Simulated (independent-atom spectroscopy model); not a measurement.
Calculated thin-foil intensities (RBEB ionisation, xraylib yields and rates) for an ideal detector. Only a fixed set of main lines is modelled (Kα, Kβ; from Sc Lℓ, Lη, Lα, Lβ1-4,6,15, Lγ1-3; from Gd Mα and Mβ, which are rough), and Siegbahn partners within 80 eV are merged at their weighted mean. Lines under 0.5 % are left out. Conditions: 200 keV beam, spectrum up to 20 keV.

Q: Every element of the compound shows at least one peak. Which elements are present, and in what ratio?

```csv
energy (keV),relative intensity
0.811,3.4
0.831,0.79
0.929,54.2
0.949,13.9
1.022,2.7
2.622,52.1
2.816,4.2
3.335,3.8
3.606,1.3
3.768,100.0
4.029,45.1
4.101,18.5
4.173,0.79
4.302,13.3
4.572,6.1
4.829,3.9
8.041,51.8
8.905,6.9
```

In this model the signal per atom, relative to the largest, is 1.00 for the peak at 0.929, 0.962 for the peak at 2.622, 0.923 for the peak at 3.768.

A: CuTe₂Cl. Assignments: 0.811 Cu Lℓ, 0.831 Cu Lη, 0.929 Cu Lα1,2, 0.949 Cu Lβ1, 1.022 Cu Lβ3,4, 2.622 Cl Kα1,2, 2.816 Cl Kβ1,3, 3.335 Te Lℓ, 3.606 Te Lη, 3.768 Te Lα1,2, 4.029 Te Lβ1, 4.101 Te Lβ3,4, 4.173 Te Lβ6, 4.302 Te Lβ2,15, 4.572 Te Lγ1, 4.829 Te Lγ2,3, 8.041 Cu Kα1,2, 8.905 Cu Kβ1,3. Intensity over signal per atom gives Cu 54.2/1.00 ≈ 54, Cl 52.1/0.962 ≈ 54, Te 100.0/0.923 ≈ 110, in the ratio 1 : 1 : 2.
